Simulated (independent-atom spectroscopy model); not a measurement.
**FeCo₃: calculated X-ray and electron spectroscopy data**

Density 8.74 g/cm³ (from a DFT-relaxed cell); formula mass 233 g/mol; mass fractions Fe 24.0 %, Co 76.0 %.

**Photoelectron survey.** Simulated without chemical shifts from Dirac-Slater cross sections, dipole angular factors and TPP-2M paths; analyser transmission is flat. The TPP-2M gap parameter is set to 0, which shortens the paths if the solid is an insulator. Listed are full shells bound by more than 14 eV, with kinetic energy above 150 eV and area above 1 % of the strongest (a doublet is listed only if both partners pass the cuts on binding and kinetic energy, and then whole if its stronger partner passes 1 %); Auger lines and the 2s levels of N, O and F are left out, and shallow levels are bands in real solids.

Conditions: photon energy 1486.7 eV, 45° between source and analyser.

| binding energy (eV) | assignment | relative intensity |
| --- | --- | --- |
| 52.7 | Fe 3p | 7.6 |
| 58.9 | Co 3p3/2 | 17.2 |
| 59.9 | Co 3p1/2 | 8.9 |
| 91.3 | Fe 3s | 3.1 |
| 101.0 | Co 3s | 10.1 |
| 706.8 | Fe 2p3/2 | 30.6 |
| 719.9 | Fe 2p1/2 | 15.7 |
| 778.1 | Co 2p3/2 | 100.0 |
| 793.2 | Co 2p1/2 | 51.1 |
| 844.6 | Fe 2s | 10.7 |
| 925.1 | Co 2s | 31.3 |

**Electron-excited X-ray lines.** Calculated thin-foil intensities (RBEB ionisation, xraylib yields and rates) for an ideal detector. Only a fixed set of main lines is modelled (Kα, Kβ; from Sc Lℓ, Lη, Lα, Lβ1-4,6,15, Lγ1-3; from Gd Mα and Mβ, which are rough), and Siegbahn partners within 80 eV are merged at their weighted mean. Lines under 0.5 % are left out.

Conditions: 200 keV beam, spectrum up to 40 keV.

Peaks as energy (keV) (assignment, relative intensity): 0.615 (Fe Lℓ, 2.7), 0.628 (Fe Lη, 0.71), 0.678 (Co Lℓ, 7.3), 0.693 (Co Lη, 1.9), 0.704 (Fe Lα1,2, 24.9), 0.718 (Fe Lβ1, 7.1), 0.776 (Co Lα1,2, 83.1), 0.791 (Co Lβ1, 23.8), 0.792 (Fe Lβ3,4, 1.4), 0.866 (Co Lβ3,4, 4.6), 6.400 (Fe Kα1,2, 33.9), 6.925 (Co Kα1,2, 100.0), 7.058 (Fe Kβ1,3, 4.6), 7.649 (Co Kβ1,3, 13.5).
